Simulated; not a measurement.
One crystal and one scan (energy over volume and axial ratio) at two levels, PBE-D3(BJ) (plane waves to 420 eV, PAW, scalar-relativistic) and r2SCAN+rVV10 (plane waves to 500 eV, PAW, scalar-relativistic), each from its own relaxed cell and on its own mesh.

The crystal is hypothetical CeO$_{2}$ (CdI2 type); volume and axial ratio are varied about the relaxed values (subscript 0).

E stands for the smeared free energy. CeO2 is run without spin polarisation. CeO2 was placed on the CdI2 prototype; in this space group it isn't among the measured cells at hand, so it is a hypothetical phase, unless it forms under other conditions; the measured ambient cells at hand have space group No. 225. CeO2 was relaxed with its symmetry unable to fall. Ce is formally Ce(IV) with an empty 4f shell, so no local moment is expected. As the atoms are clamped, bonds stretch with the cell, which overstates energies and stresses. Both scans cover V/V₀ from 0.920 to 1.080 and (c/a)/(c/a)₀ from 0.920 to 1.080.

```json
[
 {"quantity": "Lattice constant a (Å)", "run 1": "3.601", "run 2": "3.594"},
 {"quantity": "Lattice constant c (Å)", "run 1": "4.525", "run 2": "4.410"},
 {"quantity": "Relaxed volume (Å³/atom)", "run 1": "16.94", "run 2": "16.44"},
 {"quantity": "Modulus against c/a change at fixed volume, (3/4V)·∂²E/∂(ln c/a)² (fit, atoms clamped) (GPa)", "run 1": "66", "run 2": "71"}
]
```

Which run is which level?

Run 1 is PBE-D3(BJ), run 2 is r2SCAN+rVV10. PBE-D3(BJ) gives the higher value for: lattice constant a; lattice constant c; relaxed volume. PBE-D3(BJ) gives the lower value for: modulus against c/a change at fixed volume. Neither level is exact: the differences show how much the result hangs on the functional.

(Under strain, the slope of the energy per volume gives the stress and its curvature an elastic modulus.)
